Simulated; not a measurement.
A run. Input:

Input:
```yaml
crystal:
  lattice:
    - [-1.5922245024, 1.5922245024, 1.5922245024]
    - [1.5922245024, -1.5922245024, 1.5922245024]
    - [1.5922245024, 1.5922245024, -1.5922245024]
  atoms:
    - { symbol: W, position: [0.0, 0.0, 0.0] }
kpoints:
  mp_grid: { grid: [18, 18, 18] }
basis: { xc_grid: 2 }
hamiltonian:
  xc: pbe
  pseudopotentials: { paw: { folder: ./paw }, kind: paw }
scf:
  occupations: { method: gaussian, width: 0.1 }
relax:
  f_tol: 0.01
  max_steps: 60
  cell: { stress_tol: 0.015 }
output: { eigenvalues: true }
```

Output (shortened):

```
Pseudopotential: W, paw, valence charge 14
Functional definition: PBE
Crystal: 1 atoms, lattice volume = 16.146 Å³
Basis set: ecut = 420 eV, 321 PW (Γ), exchange–correlation on 40×40×40 points (8 copies of the dense FFT grid, shifted against one another)
Bands: 11, of which v1, the nominal top of the filled ones, is band 7 counted from 1 (6 counted from 0)
Symmetry: 48 space group operations
Space group: Im-3m (ITA 229), of the structure as read, at distance tolerance 2.5e-5 Å
k-points: 195 of 5832
SCF iter   1: F=—  HF=-10386.113797 eV  |F-HF|=—  |Δ(HF+E_count)|=         —  Δρ=6.32e-2  dr2=5.61e-1  ethr=3.10e-3  ⟨swp⟩=5.0  Hψ=11178  notcnv=0
preconditioner: auto → none
SCF iter   2: F=—  HF=-10385.922812 eV  |F-HF|=—  |Δ(HF+E_count)|=   1.91e-1  Δρ=2.30e-2  dr2=3.54e-2  ethr=3.10e-3  ⟨swp⟩=2.8  Hψ=5319  notcnv=0  defer=14
SCF iter   3: F=—  HF=-10385.917858 eV  |F-HF|=—  |Δ(HF+E_count)|=   4.95e-3  Δρ=7.21e-3  dr2=2.64e-3  ethr=2.53e-4  ⟨swp⟩=2.1  Hψ=2569  notcnv=0  defer=14
SCF iter   4: F=—  HF=-10385.917774 eV  |F-HF|=—  |Δ(HF+E_count)|=   8.39e-5  Δρ=2.32e-4  dr2=1.83e-6  ethr=1.89e-5  ⟨swp⟩=1.0  Hψ=2131  notcnv=0  defer=14
SCF iter   5: F=—  HF=-10385.917777 eV  |F-HF|=—  |Δ(HF+E_count)|=   2.30e-6  Δρ=3.22e-5  dr2=6.23e-8  ethr=7.14e-10  ⟨swp⟩=6.0  Hψ=10473  notcnv=0
SCF iter   6: F=-10385.917777 eV  HF=-10385.917777 eV  |F-HF|=4.13e-10  |Δ(HF+E_count)|=   5.63e-9  Δρ=2.06e-6  dr2=5.26e-10  ethr=4.45e-10  ⟨swp⟩=2.0  Hψ=6948  notcnv=0
SCF 1 converged in 6 iterations: F = -10385.917777 eV  dr2 = 5.26e-10
relax step   1: F+E_penalty+E_count = -10385.91777663 eV  Δ(F+E_penalty+E_count) = +0.000e0 eV  max|allowed force component| = 0.000e0 eV/Å  Δτ_max = 0.0000 Å  P = -0.214 GPa  Ω = 16.146 Å³  (6 SCF iters, dr2 threshold 1.00e-7 eV, accepted)
Crystal: 1 atoms, lattice volume = 16.102 Å³
iter 1 solved again at ethr=2.94e-9 eV; its pass at ethr=3.10e-3 eV (dr2=4.12e-7 eV) is discarded
SCF iter   1: F=—  HF=-10385.917746 eV  |F-HF|=—  |Δ(HF+E_count)|=         —  Δρ=8.36e-5  dr2=3.43e-7  ethr=2.94e-9  ⟨swp⟩=2.0  Hψ=13994  notcnv=0
preconditioner: auto → none
SCF iter   2: F=—  HF=-10385.917746 eV  |F-HF|=—  |Δ(HF+E_count)|=   6.20e-7  Δρ=4.31e-5  dr2=8.90e-8  ethr=7.14e-10  ⟨swp⟩=2.6  Hψ=6575  notcnv=0
SCF iter   3: F=-10385.917746 eV  HF=-10385.917746 eV  |F-HF|=2.60e-10  |Δ(HF+E_count)|=   1.45e-7  Δρ=1.70e-6  dr2=3.68e-10  ethr=6.36e-10  ⟨swp⟩=3.4  Hψ=5741  notcnv=0
SCF 2 converged in 3 iterations: F = -10385.917746 eV  dr2 = 3.68e-10
relax step   2: F+E_penalty+E_count = -10385.91774650 eV  Δ(F+E_penalty+E_count) = +3.013e-5 eV  max|allowed force component| = 0.000e0 eV/Å  Δτ_max = 0.0000 Å  P = +0.622 GPa  Ω = 16.102 Å³  energy of the carried Pulay correction = +2.550e-5 eV  (3 SCF …
Crystal: 1 atoms, lattice volume = 16.135 Å³
iter 1 solved again at ethr=1.72e-9 eV; its pass at ethr=3.10e-3 eV (dr2=2.41e-7 eV) is discarded
SCF iter   1: F=—  HF=-10385.917790 eV  |F-HF|=—  |Δ(HF+E_count)|=         —  Δρ=6.22e-5  dr2=1.88e-7  ethr=1.72e-9  ⟨swp⟩=2.0  Hψ=13980  notcnv=0
preconditioner: auto → none
SCF iter   2: F=—  HF=-10385.917791 eV  |F-HF|=—  |Δ(HF+E_count)|=   4.49e-7  Δρ=3.19e-5  dr2=4.87e-8  ethr=1.34e-9  ⟨swp⟩=1.0  Hψ=2145  notcnv=0
SCF iter   3: F=—  HF=-10385.917791 eV  |F-HF|=—  |Δ(HF+E_count)|=   7.97e-8  Δρ=8.54e-7  dr2=5.48e-11  ethr=3.48e-10  ⟨swp⟩=1.5  Hψ=2821  notcnv=0
SCF iter   4: F=—  HF=-10385.917791 eV  |F-HF|=—  |Δ(HF+E_count)|=  1.27e-11  Δρ=2.61e-7  dr2=6.38e-12  ethr=3.91e-13 (applied; sched 1.00e-12)  ⟨swp⟩=2.0  Hψ=3375  notcnv=0
SCF iter   5: F=-10385.917791 eV  HF=-10385.917791 eV  |F-HF|=3.64e-12  |Δ(HF+E_count)|=  5.46e-12  Δρ=2.55e-8  dr2=3.99e-14  ethr=1.00e-12  ⟨swp⟩=4.5  Hψ=7015  notcnv=0
SCF 3 converged in 5 iterations: F = -10385.917791 eV  dr2 = 3.99e-14
relax step   3: F+E_penalty+E_count = -10385.91779073 eV  Δ(F+E_penalty+E_count) = -1.409e-5 eV  max|allowed force component| = 0.000e0 eV/Å  Δτ_max = 0.0000 Å  P = -0.001 GPa  Ω = 16.135 Å³  energy of the carried Pulay correction = +6.533e-6 eV  (5 SCF iters, accepted)
Crystal: 1 atoms, lattice volume = 16.135 Å³
iter 1 solved again at ethr=2.24e-9 eV; its pass at ethr=3.10e-3 eV (dr2=3.13e-7 eV) is discarded
SCF iter   1: F=—  HF=-10385.917786 eV  |F-HF|=—  |Δ(HF+E_count)|=         —  Δρ=1.36e-6  dr2=4.37e-11  ethr=2.24e-9  ⟨swp⟩=3.0  Hψ=17904  notcnv=0
preconditioner: auto → none
SCF iter   2: F=—  HF=-10385.917786 eV  |F-HF|=—  |Δ(HF+E_count)|=   2.25e-7  Δρ=6.54e-7  dr2=9.18e-12  ethr=3.12e-13 (applied; sched 1.00e-12)  ⟨swp⟩=2.0  Hψ=3533  notcnv=0
SCF iter   3: F=-10385.917786 eV  HF=-10385.917786 eV  |F-HF|=9.09e-12  |Δ(HF+E_count)|=  1.46e-11  Δρ=5.13e-8  dr2=1.03e-13  ethr=1.00e-12  ⟨swp⟩=2.7  Hψ=8226  notcnv=0
SCF 4 converged in 3 iterations: F = -10385.917786 eV  dr2 = 1.03e-13
relax step   4: F+E_penalty+E_count = -10385.91778589 eV  Δ(F+E_penalty+E_count) = +4.839e-6 eV  max|allowed force component| = 0.000e0 eV/Å  Δτ_max = 0.0000 Å  P = -0.001 GPa  Ω = 16.135 Å³  stress off target by 9.23e-4 GPa  SCF on the basis re-selected at …
basis re-selected at this cell: Δ(F+E_penalty+E_count) = +4.839e-6 eV, ΔP =  0.000 GPa vs the last step
SCF converged after 3 iterations
Stability not checked: this state was not tested for a lower state beside it, because too few of the mixer's solves of this state at the end of the SCF gave a …
Free energy (F): -10385.917786 eV
Harris-Foulkes:  -10385.917786 eV  (|F-HF|=9.09e-12)
Internal energy: -10385.914234 eV  (E = F + TS)
E sigma→0 (E₀):  -10385.916010 eV
Entropy (-TS):   -0.003552 eV (-3.552 meV/atom)
Fermi energy:    21.976764 eV
--- Per-component energies (eV) ---
  E_band       = -90.211836
  E_kinetic    = 420.883332
  E_local      = -553.799631  (includes V_loc(G=0)·N_el)
  E_nonlocal   = -25.495493
  E_hartree    = 230.806457
  E_xc         = -267.462041
  E_vxc        = -231.028030  (∫ρ·V_xc dr)
  E_paw        = -8577.771817  (= ΣΔE_a)
  E_vpaw       = -162.385071  (= ΣTr[D̂ρ^β])
  E_aug_tail   = 0.000148  (compensation charges beyond the density's cutoff)
  E_ewald      = -1613.075188
  E_smearing   = -0.003552  (= −TS)
  E_closure    =  0.000000  (closes the sum)
  Σ components = -10385.917786   (vs F -10385.917786, Δ=0.00e0)
  [band-id]    e_kinetic+e_local+e_nonlocal+2·e_hartree+e_vxc+e_vpaw+e_augmentation_tail = -90.211830   (vs E_band -90.211836, Δ=5.47e-6)
--- Forces (eV/Å), atoms counted from 1 ---
  atom   1  W      0.00000000     0.00000000     0.00000000
  max |Σ_I F_I| component: 0.0 eV/Å
--- Stress (GPa, compression-positive) ---
       -0.000923       0.000000       0.000000
        0.000000      -0.000923       0.000000
        0.000000       0.000000      -0.000923
  P = ⅓ Tr σ = -0.0009 GPa (-0.009 kbar)
--- Band table (eV; the first three rows and the last of 195) ---
  k-point 0: bands = ["-52.1728", "-15.7675", "-15.7675", "-15.7675", "12.4328", "20.7709", "20.7709", "20.7709", "24.1925", "24.1925", "36.4383"]
  k-point 1: bands = ["-52.1691", "-15.8072", "-15.7799", "-15.7676", "12.5798", "20.6821", "20.7518", "20.9126", "24.0494", "24.1940", "36.5626"]
  k-point 2: bands = ["-52.1583", "-15.9205", "-15.8155", "-15.7681", "13.0049", "20.4363", "20.6679", "21.3330", "23.7418", "24.2052", "36.8731"]
  k-point 194: bands = ["-51.9553", "-16.6239", "-16.6239", "-16.6239", "16.2794", "16.2794", "27.0188", "27.0188", "27.0188", "30.0799", "30.0799"]
--- Relaxed structure (3 steps of the walk, 2 accepted, 1 SCFs on fresh bases) ---
  F+E_penalty+E_count = -10385.91778589 eV   max|allowed force component| = 0.000e0 eV/Å   (the final SCF, on the basis selected at the relaxed cell)
  cell:  # Å, volume = 16.1350 Å³
    - [-1.5918538213824922, 1.5918538213824922, 1.5918538213824922]
    - [1.5918538213824922, -1.5918538213824922, 1.5918538213824922]
    - [1.5918538213824922, 1.5918538213824922, -1.5918538213824922]
  atoms:
    - { symbol: W, position: [0.0, 0.0, 0.0] }
```

Cost: very roughly 10 core-seconds on shared cores.

The PBE relaxation kept the symmetry of its start. No spin polarisation was allowed. Spin–orbit coupling is left out wherever it is not named.

Potentials: the earlier of the program's two PAW sets.

The program is a plane-wave DFT code.
